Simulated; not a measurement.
Input:

Input:
```yaml
crystal:
  lattice:
    - [2.7520242064, 0.0, 0.0]
    - [-1.3760121032, 2.3833228746, 0.0]
    - [0.0, 0.0, 8.8714743028]
  atoms:
    - { symbol: Re, position: [0.0, 0.0, 0.0] }
    - { symbol: Re, position: [0.0, 0.0, 0.5] }
    - { symbol: Re, position: [0.3333333333, 0.6666666667, 0.25] }
    - { symbol: Re, position: [0.6666666667, 0.3333333333, 0.75] }
kpoints:
  mp_grid: { grid: [17, 17, 5] }
basis: { xc_grid: 2 }
hamiltonian:
  xc: pbesol
  pseudopotentials: { kind: paw }
scf:
  occupations: { method: gaussian, width: 0.1 }
relax:
  f_tol: 0.01
  max_steps: 60
  cell: { stress_tol: 0.015 }
output: { eigenvalues: true }
```

Output (shortened):

```
Pseudopotential: Re, paw, valence charge 15
Functional definition: PBEsol
Crystal: 4 atoms, lattice volume = 58.188 Å³
Basis set: ecut = 420 eV, 1151 PW (Γ), exchange–correlation on 40×40×120 points (8 copies of the dense FFT grid, shifted against one another)
Bands: 36, of which v1, the nominal top of the filled ones, is band 30 counted from 1 (29 counted from 0)
Symmetry: 24 space group operations
Space group: P63/mmc (ITA 194), of the structure as read, at distance tolerance 3.9e-5 Å
k-points: 99 of 1445
SCF iter   1: F=—  HF=-42949.004481 eV  |F-HF|=—  |Δ(HF+E_count)|=         —  Δρ=9.36e-3  dr2=3.26e-2  ethr=1.77e-3  ⟨swp⟩=5.0  Hψ=12306  notcnv=0
preconditioner: auto → Kerker (q_TF=auto, 2.742 Å⁻¹)
SCF iter   2: F=—  HF=-42949.003156 eV  |F-HF|=—  |Δ(HF+E_count)|=   1.33e-3  Δρ=4.98e-3  dr2=7.74e-3  ethr=5.43e-5  ⟨swp⟩=1.7  Hψ=4551  notcnv=0
SCF iter   3: F=—  HF=-42949.002842 eV  |F-HF|=—  |Δ(HF+E_count)|=   3.14e-4  Δρ=5.90e-4  dr2=1.37e-4  ethr=1.29e-5  ⟨swp⟩=2.0  Hψ=4558  notcnv=0
SCF iter   4: F=—  HF=-42949.002833 eV  |F-HF|=—  |Δ(HF+E_count)|=   8.81e-6  Δρ=6.48e-5  dr2=2.13e-6  ethr=2.29e-7  ⟨swp⟩=2.3  Hψ=4602  notcnv=0
SCF iter   5: F=—  HF=-42949.002912 eV  |F-HF|=—  |Δ(HF+E_count)|=   7.92e-5  Δρ=1.47e-5  dr2=1.92e-7  ethr=3.55e-9  ⟨swp⟩=2.1  Hψ=4913  notcnv=0
SCF iter   6: F=-42949.002912 eV  HF=-42949.002912 eV  |F-HF|=3.40e-9  |Δ(HF+E_count)|=   2.94e-8  Δρ=2.34e-6  dr2=4.77e-9  ethr=1.67e-10  ⟨swp⟩=6.5  Hψ=12726  notcnv=0
SCF 1 converged in 6 iterations: F = -42949.002912 eV  dr2 = 4.77e-9
relax step   1: F+E_penalty+E_count = -42949.00291234 eV  Δ(F+E_penalty+E_count) = +0.000e0 eV  max|allowed force component| = 2.660e-17 eV/Å  Δτ_max = 0.0000 Å  P = -0.103 GPa  Ω = 58.188 Å³  (6 SCF iters, dr2 threshold 1.00e-7 eV, accepted)
Crystal: 4 atoms, lattice volume = 58.129 Å³
iter 1 solved again at ethr=3.92e-8 eV; its pass at ethr=3.10e-3 eV (dr2=2.35e-5 eV) is discarded
SCF iter   1: F=—  HF=-42949.002812 eV  |F-HF|=—  |Δ(HF+E_count)|=         —  Δρ=2.99e-4  dr2=3.97e-5  ethr=3.92e-8  ⟨swp⟩=3.0  Hψ=16883  notcnv=0
preconditioner: auto → Kerker (q_TF=auto, 2.743 Å⁻¹)
SCF iter   2: F=—  HF=-42949.002882 eV  |F-HF|=—  |Δ(HF+E_count)|=   7.01e-5  Δρ=1.67e-4  dr2=1.33e-5  ethr=3.92e-8  ⟨swp⟩=1.2  Hψ=3619  notcnv=0
iter 3 did not close the SCF: its close was put off for the readings that it lacked (scf_convergence_deferred on its scf_iter line)
SCF iter   3: F=-42949.002877 eV  HF=-42949.002877 eV  |F-HF|=3.63e-8  |Δ(HF+E_count)|=   5.11e-6  Δρ=1.97e-5  dr2=1.12e-7  ethr=2.21e-8  ⟨swp⟩=2.1  Hψ=4963  notcnv=0
iter 4 did not close the SCF: its close was put off for the readings that it lacked (scf_convergence_deferred on its scf_iter line)
SCF iter   4: F=-42949.002877 eV  HF=-42949.002877 eV  |F-HF|=3.64e-11  |Δ(HF+E_count)|=   2.54e-8  Δρ=1.84e-6  dr2=7.66e-10  ethr=1.86e-10  ⟨swp⟩=2.4  Hψ=6016  notcnv=0
iter 5 did not close the SCF: its close was put off for the readings that it lacked (scf_convergence_deferred on its scf_iter line)
SCF iter   5: F=-42949.002877 eV  HF=-42949.002877 eV  |F-HF|=7.28e-12  |Δ(HF+E_count)|=  5.82e-11  Δρ=3.39e-7  dr2=2.73e-11  ethr=1.28e-12  ⟨swp⟩=2.4  Hψ=5876  notcnv=0
SCF iter   6: F=-42949.002877 eV  HF=-42949.002877 eV  |F-HF|=0.00e0  |Δ(HF+E_count)|=    0.00e0  Δρ=4.27e-8  dr2=7.44e-13  ethr=1.00e-12  ⟨swp⟩=1.1  Hψ=7593  notcnv=0
SCF 2 converged in 6 iterations: F = -42949.002877 eV  dr2 = 7.44e-13
relax step   2: F+E_penalty+E_count = -42949.00287663 eV  Δ(F+E_penalty+E_count) = +3.571e-5 eV  max|allowed force component| = 5.898e-17 eV/Å  Δτ_max = 0.0000 Å  P = +0.290 GPa  Ω = 58.129 Å³  energy of the carried Pulay correction = +5.609e-5 eV  (6 SCF …
Crystal: 4 atoms, lattice volume = 58.172 Å³
iter 1 solved again at ethr=1.54e-8 eV; its pass at ethr=3.10e-3 eV (dr2=9.27e-6 eV) is discarded
SCF iter   1: F=—  HF=-42949.002889 eV  |F-HF|=—  |Δ(HF+E_count)|=         —  Δρ=1.88e-4  dr2=1.57e-5  ethr=1.54e-8  ⟨swp⟩=3.0  Hψ=16863  notcnv=0
preconditioner: auto → Kerker (q_TF=auto, 2.742 Å⁻¹)
SCF iter   2: F=—  HF=-42949.002967 eV  |F-HF|=—  |Δ(HF+E_count)|=   7.88e-5  Δρ=1.05e-4  dr2=5.25e-6  ethr=1.54e-8  ⟨swp⟩=1.2  Hψ=3662  notcnv=0
SCF iter   3: F=—  HF=-42949.002964 eV  |F-HF|=—  |Δ(HF+E_count)|=   3.01e-6  Δρ=1.23e-5  dr2=4.53e-8  ethr=8.75e-9  ⟨swp⟩=2.1  Hψ=4927  notcnv=0
SCF iter   4: F=—  HF=-42949.002964 eV  |F-HF|=—  |Δ(HF+E_count)|=   1.05e-8  Δρ=1.22e-6  dr2=3.22e-10  ethr=7.55e-11  ⟨swp⟩=2.4  Hψ=5857  notcnv=0
SCF iter   5: F=—  HF=-42949.002964 eV  |F-HF|=—  |Δ(HF+E_count)|=  7.28e-12  Δρ=2.05e-7  dr2=1.11e-11  ethr=1.00e-12  ⟨swp⟩=1.6  Hψ=4669  notcnv=0
SCF iter   6: F=-42949.002964 eV  HF=-42949.002964 eV  |F-HF|=1.46e-11  |Δ(HF+E_count)|=  1.46e-11  Δρ=3.23e-8  dr2=4.58e-13  ethr=1.00e-12  ⟨swp⟩=5.1  Hψ=14034  notcnv=0
SCF 3 converged in 6 iterations: F = -42949.002964 eV  dr2 = 4.58e-13
relax step   3: F+E_penalty+E_count = -42949.00296441 eV  Δ(F+E_penalty+E_count) = -5.207e-5 eV  max|allowed force component| = 6.708e-17 eV/Å  Δτ_max = 0.0000 Å  P = -0.001 GPa  Ω = 58.172 Å³  energy of the carried Pulay correction = +1.462e-5 eV  (6 SCF iters, accepted)
Crystal: 4 atoms, lattice volume = 58.172 Å³
iter 1 solved again at ethr=1.12e-8 eV; its pass at ethr=3.10e-3 eV (dr2=6.73e-6 eV) is discarded
SCF iter   1: F=—  HF=-42949.002876 eV  |F-HF|=—  |Δ(HF+E_count)|=         —  Δρ=1.76e-6  dr2=2.65e-10  ethr=1.12e-8  ⟨swp⟩=3.8  Hψ=22449  notcnv=0
preconditioner: auto → Kerker (q_TF=auto, 2.742 Å⁻¹)
SCF iter   2: F=—  HF=-42949.002954 eV  |F-HF|=—  |Δ(HF+E_count)|=   7.85e-5  Δρ=1.07e-6  dr2=9.13e-11  ethr=1.00e-12  ⟨swp⟩=3.0  Hψ=7579  notcnv=0
SCF iter   3: F=—  HF=-42949.002954 eV  |F-HF|=—  |Δ(HF+E_count)|=  2.91e-11  Δρ=4.77e-7  dr2=1.90e-11  ethr=1.00e-12  ⟨swp⟩=1.0  Hψ=3564  notcnv=0
iter 4 did not close the SCF: its close was put off for the readings that it lacked (scf_convergence_deferred on its scf_iter line)
SCF iter   4: F=-42949.002954 eV  HF=-42949.002954 eV  |F-HF|=0.00e0  |Δ(HF+E_count)|=  2.18e-11  Δρ=2.82e-8  dr2=1.98e-13  ethr=1.00e-12  ⟨swp⟩=1.0  Hψ=3564  notcnv=0
iter 5 did not close the SCF: its close was put off for the readings that it lacked (scf_convergence_deferred on its scf_iter line)
SCF iter   5: F=-42949.002954 eV  HF=-42949.002954 eV  |F-HF|=7.28e-12  |Δ(HF+E_count)|=  7.28e-12  Δρ=9.37e-9  dr2=2.82e-14  ethr=1.00e-12  ⟨swp⟩=1.0  Hψ=3564  notcnv=0
iter 6 did not close the SCF: its close was put off for the readings that it lacked (scf_convergence_deferred on its scf_iter line)
SCF iter   6: F=-42949.002954 eV  HF=-42949.002954 eV  |F-HF|=2.18e-11  |Δ(HF+E_count)|=  7.28e-12  Δρ=4.41e-9  dr2=4.49e-15  ethr=1.00e-12  ⟨swp⟩=1.0  Hψ=3564  notcnv=0
iter 7 did not close the SCF: its close was put off for the readings that it lacked (scf_convergence_deferred on its scf_iter line)
SCF iter   7: F=-42949.002954 eV  HF=-42949.002954 eV  |F-HF|=7.28e-12  |Δ(HF+E_count)|=  1.46e-11  Δρ=1.56e-9  dr2=5.86e-16  ethr=1.00e-12  ⟨swp⟩=1.0  Hψ=3564  notcnv=0
SCF iter   8: F=-42949.002954 eV  HF=-42949.002954 eV  |F-HF|=7.28e-12  |Δ(HF+E_count)|=    0.00e0  Δρ=7.22e-11  dr2=1.10e-18  ethr=1.00e-12  ⟨swp⟩=1.2  Hψ=7553  notcnv=0
SCF 4 converged in 8 iterations: F = -42949.002954 eV  dr2 = 1.10e-18
relax step   4: F+E_penalty+E_count = -42949.00295427 eV  Δ(F+E_penalty+E_count) = +1.014e-5 eV  max|allowed force component| = 4.395e-17 eV/Å  Δτ_max = 0.0000 Å  P = -0.001 GPa  Ω = 58.172 Å³  stress off target by 2.42e-3 GPa  SCF on the basis re-selected at …
basis re-selected at this cell: Δ(F+E_penalty+E_count) = +1.014e-5 eV, ΔP =  0.000 GPa vs the last step
the relaxation is at rest under the 24 symmetry operations that the run kept from its start: a minimum is not shown …
SCF converged after 8 iterations
Stability not checked: this state was not tested for a lower state beside it, because too few of the mixer's solves of this state at the end of the SCF gave a …
Free energy (F): -42949.002954 eV
Harris-Foulkes:  -42949.002954 eV  (|F-HF|=7.28e-12)
Internal energy: -42948.990966 eV  (E = F + TS)
E sigma→0 (E₀):  -42948.996960 eV
Entropy (-TS):   -0.011988 eV (-2.997 meV/atom)
Fermi energy:    24.236423 eV
--- Per-component energies (eV) ---
  E_band       = -277.013253
  E_kinetic    = 2168.646928
  E_local      = -3000.406624  (includes V_loc(G=0)·N_el)
  E_nonlocal   = 203.266120
  E_hartree    = 1076.050169
  E_xc         = -1606.529825
  E_vxc        = -1218.160584  (∫ρ·V_xc dr)
  E_paw        = -34123.823606  (= ΣΔE_a)
  E_vpaw       = -582.459125  (= ΣTr[D̂ρ^β])
  E_aug_tail   = -0.000305  (compensation charges beyond the density's cutoff)
  E_ewald      = -7667.126869
  E_core_change = 0.933046  (= ΣΔE_core)
  E_smearing   = -0.011988  (= −TS)
  E_closure    = 0.000000  (closes the sum)
  Σ components = -42949.002954   (vs F -42949.002954, Δ=0.00e0)
  [band-id]    e_kinetic+e_local+e_nonlocal+2·e_hartree+e_vxc+e_vpaw+e_augmentation_tail = -277.013253   (vs E_band -277.013253, Δ=1.50e-8)
--- Forces (eV/Å), atoms counted from 1 ---
  atom   1  Re     0.00000000     0.00000000     0.00000000
  atom   2  Re     0.00000000     0.00000000     0.00000000
  atom   3  Re     0.00000000     0.00000000     0.00000000
  atom   4  Re     0.00000000     0.00000000     0.00000000
  max |Σ_I F_I| component: 9.25e-18 eV/Å
--- Stress (GPa, compression-positive) ---
       -0.002416       0.000000       0.000000
        0.000000      -0.002416       0.000000
        0.000000       0.000000       0.001073
  P = ⅓ Tr σ = -0.0013 GPa (-0.013 kbar)
--- Band table (eV; the first three rows and the last of 99) ---
  k-point 0: bands = ["-55.6082", "-55.5611", "-55.5180", "-55.4702", "-18.1604", "-17.5753", "-17.4762", "-17.0456", "-17.0456", "-16.9545", "-16.9545", "-16.9543", "-16.9543", "-16.8616", "-16.8616", "-16.8445", "14.1842", "16.5394", "16.6072", "17.4369", …
  k-point 1: bands = ["-55.6052", "-55.5691", "-55.5099", "-55.4733", "-18.1304", "-17.7318", "-17.3152", "-17.0412", "-17.0412", "-16.9827", "-16.9827", "-16.9259", "-16.9259", "-16.8789", "-16.8662", "-16.8662", "14.3071", "15.8943", "17.0939", "17.4442", …
  k-point 2: bands = ["-55.5966", "-55.5836", "-55.4953", "-55.4821", "-18.0431", "-17.9058", "-17.1294", "-17.0283", "-17.0283", "-17.0082", "-17.0082", "-16.9778", "-16.9000", "-16.9000", "-16.8794", "-16.8794", "14.6641", "15.2176", "17.3639", "17.4438", …
  k-point 98: bands = ["-55.4737", "-55.4736", "-55.4296", "-55.4294", "-17.8682", "-17.8617", "-17.8071", "-17.7504", "-17.6349", "-17.6126", "-17.5509", "-17.5082", "-17.2285", "-17.2110", "-17.1694", "-17.1121", "19.0553", "19.0687", "19.6431", "19.7440", …
--- Relaxed structure (3 steps of the walk, 2 accepted, 1 SCFs on fresh bases) ---
  F+E_penalty+E_count = -42949.00295427 eV   max|allowed force component| = 4.395e-17 eV/Å   (the final SCF, on the basis selected at the relaxed cell)
  cell:  # Å, volume = 58.1724 Å³
    - [2.7511328626115596, 0.0, 0.0]
    - [-1.3755664313057798, 2.382550948207814, 0.0]
    - [0.0, 0.0, 8.874899773796743]
  atoms:
    - { symbol: Re, position: [0.0, 0.0, 0.0] }
    - { symbol: Re, position: [0.0, 0.0, 0.5] }
    - { symbol: Re, position: [0.3333333333333333, 0.6666666666666667, 0.25] }
    - { symbol: Re, position: [0.6666666666666667, 0.3333333333333333, 0.75] }
```

Cost: very roughly 70 core-seconds on shared cores.

Space group P6_3/mmc (dhcp (α-La type)). The workflow started from a Materials Project entry (that database holds measured and hypothetical structures alike). Its sites differ from those of the usual phase in this space group: another stacking or structure type. Symmetry was held in the PBEsol relaxation; whether a distortion lowers the energy is not shown. The run is not spin-polarised. Spin–orbit coupling is left out wherever it is not named.

Potentials: the later of the program's two PAW sets.

The program is a plane-wave DFT code.
